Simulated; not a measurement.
Sr2InN2 — coordination and 87Sr quadrupole coupling

Cell: a computed structure from the Materials Project (it need not be an observed phase), taken as it stands.

```cif
data_Sr2InN2
_symmetry_space_group_name_H-M 'Cmce'
_symmetry_Int_Tables_number 64
_cell_length_a 5.3934
_cell_length_b 12.0241
_cell_length_c 12.9107
_cell_angle_alpha 90.000
_cell_angle_beta 90.000
_cell_angle_gamma 90.000
loop_
_atom_site_label
_atom_site_type_symbol
_atom_site_symmetry_multiplicity
_atom_site_Wyckoff_symbol
_atom_site_fract_x
_atom_site_fract_y
_atom_site_fract_z
Sr1 Sr 8 f 0.0000 0.9628 0.8581
Sr5 Sr 8 f 0.0000 0.6410 0.9506
In In 8 f 0.0000 0.7632 0.6790
N13 N 8 f 0.0000 0.9376 0.6391
N17 N 8 f 0.0000 0.6538 0.5506
```

One atom of each set is listed; the run and its k-mesh use a cell of 20 atoms with edges of 6.59, 6.59, 12.91 Å.

All values are calculated (DFT, r2SCAN, plane waves and PAW, scalar-relativistic, 500 eV cutoff, Γ-centred 7×7×3 k-points, Fermi–Dirac smearing 0.05 eV), not measured.

Q(87Sr) = 305.0 mb.

**Question.** Rank these Sr sites by |C_Q|, smallest first.
A. Sr5: 5 N at 2.61–2.78 Å
B. Sr1: 5 N at 2.58–2.85 Å

**Answer.** A (46.3 MHz, η = 0.93), B (52.2 MHz, η = 0.51).

The run finds no gap above 0.1 eV (a metal, or nearly one), so the gradients can move by 10 % or more with the k-mesh. Without spin–orbit coupling (the program notes it for Sr) the gradients can shift by some per cent, and by up to a factor of two, as the program warns.

The run behind this (20 atoms in its input) took 1.9 min (wall time) on 2 threads of Arm Neoverse V2, with a peak memory of 2.4 GiB. The command was `dft run input.yaml --threads 2 --pin off --max-ram 5120MiB --backend cpu --events-out ev --progress --plain --runs-dir out`. The host was shared with other jobs. The program was a development build.
